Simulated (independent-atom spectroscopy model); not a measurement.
Calculated thin-foil intensities (RBEB ionisation, xraylib yields and rates) for an ideal detector. Only a fixed set of main lines is modelled (Kα, Kβ; from Sc Lℓ, Lη, Lα, Lβ1-4,6,15, Lγ1-3; from Gd Mα and Mβ, which are rough), and Siegbahn partners within 80 eV are merged at their weighted mean. Lines under 0.5 % are left out. Conditions: 200 keV beam, spectrum up to 10 keV.

Task: Which composition gives this spectrum?

```tsv
energy (keV)	relative intensity
2.307	71.4
2.347	100.0
2.422	50.6
2.444	51.7
2.464	4.4
2.525	25.8
3.335	1.1
3.768	28.2
4.029	12.7
4.101	5.2
4.302	3.8
4.572	1.7
4.829	1.1
9.184	3.2
9.419	1.6
```

In this model the signal per atom, relative to the largest, is 0.564 for the peak at 2.307, 0.988 for the peak at 2.347, 1.00 for the peak at 2.422, 0.557 for the peak at 3.768.

A. Bi₂Te₂Pb₃S₄
B. Bi₂Te₂PbS₂
C. Bi₂Te₂Pb₄S₅
D. Bi₂Te₂Pb₂S₃

Result: C. Assignments: 2.307 S Kα1,2, 2.347 Pb Mα1,2, 2.422 Bi Mα1,2, 2.444 Pb Mβ, 2.464 S Kβ1,3, 2.525 Bi Mβ, 3.335 Te Lℓ, 3.768 Te Lα1,2, 4.029 Te Lβ1, 4.101 Te Lβ3,4, 4.302 Te Lβ2,15, 4.572 Te Lγ1, 4.829 Te Lγ2,3, 9.184 Pb Lℓ, 9.419 Bi Lℓ. Intensity over signal per atom gives S 71.4/0.564 ≈ 130, Pb 100.0/0.988 ≈ 100, Bi 50.6/1.00 ≈ 51, Te 28.2/0.557 ≈ 51, in the ratio 5 : 4 : 2 : 2.
